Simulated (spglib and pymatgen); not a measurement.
LaC$_{2}$ in I4/mmm

Space group I4/mmm (No. 139); a = 3.950 Å, b = 3.950 Å, c = 6.570 Å, α = 90.00°, β = 90.00°, γ = 90.00°

```tsv
atom	site	symmetry	x	y	z
La	2a	4/mmm	0.0000	0.0000	0.0000
C	4e	4mm	0.0000	0.0000	0.4019
```

### Question
Decompose the zone-centre vibrations into irreducible representations and say which are IR or Raman active.

### Answer
Point group 4/mmm, 3 atoms in the primitive cell, 9 modes. Γ = A1g + Eg + 2A2u + 2Eu. Acoustic: A2u + Eu. IR active: A2u + Eu. Raman active: A1g + Eg. Silent: none. (Labels as in phonopy's character tables, standard setting.)

Coordinates from mp-2367 of the Materials Project (computed, not measured). (spglib and pymatgen; tolerance 0.01 Å.)
